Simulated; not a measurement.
**Is this SnPb₂O₃ stable against decomposition?**

These are results of DFT PBE, scalar-relativistic, plane waves, PAW, not measurements. Settings: cutoff 420 eV, Γ-centred meshes spaced at most about 0.3 Å⁻¹ (2π included), Gaussian smearing. No spin polarisation.

Formation energies are uncorrected and refer to the elements' standard structures at the same level (O₂ as a molecule). The references include grey tin.

Temperature and zero-point effects are left out. No dispersion correction is applied, so the spacing and binding between layers, chains or molecules are poorly described (SnPb2O3 P4/nmm, SnO P4/nmm). Spin–orbit coupling, which can matter for Pb, is left out.

The competitors are the elements and 15 reference phases of this chemical system (from databases or known types, among them Pb2O, Pb2O3, Pb3O4, PbO, PbO2, Sn2O, Sn3O, Sn3O4), relaxed at the same level; other known phases may be missing.

The candidate was reached from: Pb/Sn ordered on a cell of SnO.

```
Sn Pb O
1.0
     3.98710    0.00000    0.00000
     0.00000    3.98710    0.00000
     0.00000    0.00000   16.40800
Sn Pb O
2 4 6
Direct
  0.00000 0.50000 0.74131
  0.50000 0.00000 0.25869
  0.00000 0.50000 0.07409
  0.00000 0.50000 0.40125
  0.50000 0.00000 0.92591
  0.50000 0.00000 0.59875
  0.00000 0.00000 0.67333
  0.00000 0.00000 0.00000
  0.00000 0.00000 0.32667
  0.50000 0.50000 0.67333
  0.50000 0.50000 0.00000
  0.50000 0.50000 0.32667
```

Problem. Where does it stand against these competitors?

Solution. Not stable. Its formation energy is -1.141 eV/atom. The lowest competing mixture at this composition is this:

| phase | space group | source | share of atoms | ΔE_f (eV/atom) |
| --- | --- | --- | --- | --- |
| Pb | - | element | 0.1111 | -0.0066 |
| SnO | P4/nmm (No. 129) | COD | 0.1111 | -1.261 |
| SnPb2O4 | P4_2/mbc (No. 135) | Materials Project | 0.7778 | -1.355 |

The lowest database cell of Pb (-0.0066) lies slightly below the reference, hence the non-zero entry.

The mixture lies at -1.195 eV/atom, and the candidate lies 54 meV/atom above it. The candidate matches no cell in the subsets of the Crystallography Open Database and the Materials Project at hand. It is metastable at best. Checks: phonons real on a 2×2×1 q mesh, imaginary between its points (to 34i cm⁻¹, which can come from the interpolation).
